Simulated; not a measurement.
ZrCu (space group Cm)

```
ZrCu
1.0
    3.17401    -4.02962     0.00000
    3.17401     4.02962     0.00000
   -1.44609     0.00000     5.11839
Zr Cu
4 4
Cartesian
  5.73609   0.00000   0.00444
  1.16497   0.00000   5.00983
  2.63290   2.23069   3.03832
  2.63290  -2.23069   3.03832
  3.92558   0.00000   2.27593
  1.29901   0.00000   2.22450
  4.18786  -2.01696   0.79176
  4.18786   2.01696   0.79176
```

The slice is a (100) plane (indices of the conventional cell) through the point (0.445, 0.945, 0.155) (fractional), spanned by u = [001] and v = [1 -1 0] in vectors of this cell: u (5.32 Å) and v (8.06 Å, at 90° to u). It covers one period; positions are fractions (u, v).

The numbers are results of LDA (plane waves to 420 eV, PAW, scalar-relativistic), not measurements. k mesh 10×10×9. These are valence fields of a PAW run, semicore shells included where kept as valence: close to a nucleus they are smooth pseudo fields. This structure of ZrCu comes from the Materials Project and wasn't matched to a measured cell, so whether it has been observed is unchecked. ZrCu is run without spin polarisation. ZrCu was relaxed with its symmetry unable to fall.

Problem. Predict the map of the electron localisation function (ELF) on the slice.

Solution. 
```
|xx--::++..--@@%%..::**::==|
|....--**--..--..  --%%++::|
|++++--::----::....==++****|
|**==..::::--****==------==|
|++--::::::::##%%++--::..::|
|**==..::::--****==------==|
|++++--::----::....==++****|
|....--**--..--..  --%%++::|
|xx==::++..--@@%%..::**::==|
|xxxx::==..::@@%%..::++..xx|
|xx--..++--..::..  ==**::==|
|::..--++++==::..::++%%++::|
|++++::..::--++**==--==****|
|**==..++xx::::**--..  ..--|
|++--::xxxx==..**--      ..|
|**==..++xx::::##--..  ..--|
|++++::..::--++**==--==****|
|::..--++++==::..::++%%++::|
|xx--..++--..::::  ==**::==|
|xxxx::==..::@@%%..::++..xx|
```
Scale: ten equal steps from 0.12 (start of ' ') to 0.51 (end of '@'), in the order ' .:-=+*#%@'. Values: electron localisation function (ELF). The map has 13 points along u (two characters each, u = 0 at the left) and 20 along v (v = 0 in the bottom row). Points within 0.5 Å of a nucleus are blanked (x), as the pseudised field means little there.
